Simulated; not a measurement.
Level of theory: DFT PBE, scalar-relativistic, plane waves, PAW. All cells share a 420 eV cutoff and Γ-centred k meshes spaced at most about 0.3 Å⁻¹ (2π included). No spin polarisation.

Formation energies are uncorrected and refer to the elements' standard structures at the same level (O₂ as a molecule).

Temperature and zero-point effects are left out. These runs have no spin–orbit coupling, which can matter for Sb. Kohn–Sham gaps at this level usually fall short of measured ones. The missing spin–orbit coupling can work the other way here.

The competitors are the elements and 4 reference phases of this chemical system (from databases or known types: Sb2O3, Sb2O5, SbO, SbO2), relaxed at the same level; some compounds that the Crystallography Open Database lists (SbO3) aren't among them, so the margin is a lower bound.

**Question.** Suggest a crystal containing Sb and O that lies within 0.1 eV/atom of the hull of database phases or under it, with a gap near 1.1 eV.

**Answer.** Sb₂O₅, space group C2 (No. 5), at -1.088 eV/atom against the elements, with a gap of 1.10 eV on its mesh. Sb has 5 O at 1.93–2.01 Å; O on a site of symmetry 1 has 2 Sb at 1.93–1.99 Å; O on a second site of symmetry 1 has 2 Sb at 1.93–2.01 Å; O on a site of symmetry 2 is surrounded by 2 Sb at 1.94 Å.

Space group C2 (No. 5). a = 9.494 Å, b = 4.894 Å, c = 4.951 Å, α = 90.00°, β = 110.34°, γ = 90.00°
```tsv
atom	site	symmetry	x	y	z
Sb	4c	1	0.3005	0.0066	0.7942
O	4c	1	0.1869	0.2840	0.5330
O	4c	1	0.3442	0.2817	0.1157
O	2a	2	0.0000	0.3623	0.0000
```

The lowest competing phase:

| phase | space group | source | share of atoms | ΔE_f (eV/atom) |
| --- | --- | --- | --- | --- |
| Sb2O5 | C2/c (No. 15) | COD | 1.0000 | -1.186 |

The candidate lies 98 meV/atom above it (97 meV/atom from unrounded values). Its margin to the true hull is at least that. The candidate matches no cell in the subsets of the Crystallography Open Database and the Materials Project at hand. It is metastable at best. Checks: no imaginary mode at Γ (other wave vectors untested). Other answers may fit too; this one was computed.
